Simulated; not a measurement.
ZnO:
Space group P6₃mc (No. 186); a = b = 3.2497 Å, c = 5.2221 Å, α = β = 90.00°, γ = 120.00°

| atom | site | symmetry | x | y | z |
|---|---|---|---|---|---|
| Zn | 2b | 3m. | 0.6667 | 0.3333 | 0.4999 |
| O | 2b | 3m. | 0.3333 | 0.6667 | 0.3804 |

Relaxed at zero pressure with HSE06 in a plane-wave PAW code.

Q: The volume is lowered by 9 % and shape and atoms relax at that volume. What pressure results, and how do the axes share the change?

A: 16.8 GPa; a -2.9 %, b -2.9 %, c -3.4 %; the energy rises by 52 meV/atom.

Q: The gap sampled on the k-mesh is 2.50 eV before. And after?

A: 2.71 eV.

Q: Give the new structure.

A: 
Space group P6₃mc (No. 186); a = 3.1539 Å, b = 3.1539 Å, c = 5.0452 Å, α = 90.00°, β = 90.00°, γ = 120.00°

```
atom  site  symmetry       x       y       z
----  ----  --------  ------  ------  ------
Zn      2b       3m.  0.6667  0.3333  0.4992
O       2b       3m.  0.3333  0.6667  0.3811
```

The phase is kept; no other phase was compared at this pressure.

Space group P6_3mc (wurtzite). The cell was relaxed with HSE06 under the symmetry of its start.

Potentials: the earlier of the program's two PAW sets. The files were generated under PBE; for other functionals the program regenerates the frozen cores, and for LDA and PBEsol the local potential too.
